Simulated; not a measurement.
**Is this BAs stable against decomposition?**

Computed with DFT PBE, scalar-relativistic, plane waves, PAW. Settings: cutoff 420 eV, Γ-centred meshes spaced at most about 0.3 Å⁻¹, and about 0.25 Å⁻¹ or finer for metals (2π included), Gaussian smearing. No spin polarisation.

Energies over the elements count from the elements' standard structures at the same level, with no fitted energy shifts.

These are static total energies at zero pressure. The reference form of As is held partly by dispersion forces, which this level lacks.

The competitors are the elements and 2 reference phases of this chemical system (from databases or known types: B6As, BAs), relaxed at the same level; other known phases may be missing.

The candidate was reached from: 4-connected net, two elements alternating, changed on relaxing.

```yaml
crystal:
  lattice:
    - [3.10017, 0.00000, 0.00000]
    - [0.00000, 3.15950, 0.00000]
    - [0.00000, 0.00000, 8.92802]
  atoms:
    - { symbol: B, position: [0.00000, 0.50000, 0.18612] }
    - { symbol: B, position: [0.50000, 0.00000, 0.50000] }
    - { symbol: B, position: [0.00000, 0.50000, 0.81388] }
    - { symbol: As, position: [0.00000, 0.00000, 0.00000] }
    - { symbol: As, position: [0.00000, 0.00000, 0.33478] }
    - { symbol: As, position: [0.00000, 0.00000, 0.66522] }
```

**Question.** Into what would it decompose?

**Answer.** Its formation energy is 0.954 eV/atom. The lowest competing mixture at this composition is this:

```
phase     space group             source  share of atoms  ΔE_f (eV/atom)
   As               -            element          0.4167         -0.0005
 B6As  R-3m (No. 166)  Materials Project          0.5833          -0.174
```

The lowest database cell of As (-0.0005) lies slightly below the reference, hence the non-zero entry.

The mixture lies at -0.102 eV/atom, and the candidate lies 1.06 eV/atom above it. The candidate matches no cell in the subsets of the Crystallography Open Database and the Materials Project at hand. A phase this far over the hull is unlikely to be made. The Crystallography Open Database lists this formula in another space group (No. 216).
